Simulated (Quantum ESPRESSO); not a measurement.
```yaml
crystal:
  lattice:
    - [6.11047, 0.00000, 0.00000]
    - [-3.05523, 5.29182, 0.00000]
    - [0.00000, 0.00000, 4.76286]
  atoms:
    - { symbol: Rb, position: [0.33333, 0.66667, 0.69644] }
    - { symbol: Rb, position: [0.66667, 0.33333, 0.30356] }
    - { symbol: Zr, position: [0.00000, 0.00000, 0.00000] }
    - { symbol: F, position: [0.84032, 0.15968, 0.76854] }
    - { symbol: F, position: [0.15968, 0.84032, 0.23146] }
    - { symbol: F, position: [0.84032, 0.68064, 0.76854] }
    - { symbol: F, position: [0.15968, 0.31936, 0.23146] }
    - { symbol: F, position: [0.31936, 0.15968, 0.76854] }
    - { symbol: F, position: [0.68064, 0.84032, 0.23146] }
```
The geometry is a computed Materials Project entry, not a measured one. It is Rb2ZrF6 in P-3m1; whether this form has been observed was not checked. Stability against distortions was not tested. The run has no spin polarisation.

A lattice sum over point charges, one formal value an element (Rb +1, Zr +4, F -1), with no Sternheimer factor, costs far less than a self-consistent run. Taken along the main axis of each site's self-consistent tensor, it gives:

```
site                        V along that axis, point charges (a.u.)
--------------------------  ---------------------------------------
Rb (atoms 1, 2)                                              -0.008
Zr (atom 3)                                                   0.006
F (atoms 4, 5, 6, 7, 8, 9)                                    0.125
```

Question: How do the values of the PAW reconstruction of the field gradient on a scalar-relativistic PBE ground state (a modified build of Quantum ESPRESSO, JTH datasets) compare?

Answer: 
| site | Vzz, PAW (a.u.) | PAW over point charges |
|---|---|---|
| Rb | -0.157 | 19 |
| Zr | 0.474 | 75 |
| F | 0.207 | 1.7 |
  Cores are frozen. Against all-electron runs on small test molecules, this scheme's |Vzz| missed by −6 to +4 % (−29 % in KF) on F. Rb, Zr had no test against all-electron runs.
